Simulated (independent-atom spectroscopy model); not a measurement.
X-ray fluorescence of ErFe₂B₂

Material: ErFe₂B₂, density 8.607 g/cm³ (from a cell in the Crystallography Open Database). Calculated with the Sherman equation for a thick sample under monochromatic light: primary fluorescence only, ideal detector. Only a fixed set of main lines is modelled (Kα, Kβ; from Sc Lℓ, Lη, Lα, Lβ1-4,6,15, Lγ1-3; from Gd Mα and Mβ, which are rough), and Siegbahn partners within 80 eV are merged at their weighted mean. Lines under 1 keV or 0.3 % are left out.

Input settings:

```yaml
task: "xrf"
elements: ["Er", "Fe", "B"]
counts: [1, 2, 2]
density: 8.607   # g/cm^3
photon_energy: 20.216   # keV
incidence_angle: 60   # deg
take_off_angle: 40   # deg
```

Conditions: 20.216 keV photons, incidence 60°, take-off 40° from the surface.

```
energy (keV)  assignment  relative intensity  depth (μm)
       1.405    Er Mα1,2                0.72        0.32
       6.151       Er Lℓ                 2.9         3.7
       6.400    Fe Kα1,2               100.0         4.0
       6.944    Er Lα1,2                86.1         4.8
       7.058       Er Lη                 1.5         5.0
       7.058    Fe Kβ1,3                16.6         5.0
       7.745      Er Lβ4                 7.8         3.2
       7.811      Er Lβ1                37.2         3.3
       7.909      Er Lβ6                0.61         3.4
       7.939      Er Lβ3                11.2         3.4
       8.189   Er Lβ2,15                11.1         3.6
       9.088      Er Lγ1                 6.0         3.0
       9.412    Er Lγ2,3                 3.8         2.7
```

The depth is the 1/e sampling depth of each line in this geometry.

No peak is listed for B: its lines are not excited, lie outside the range or fall under the cut.
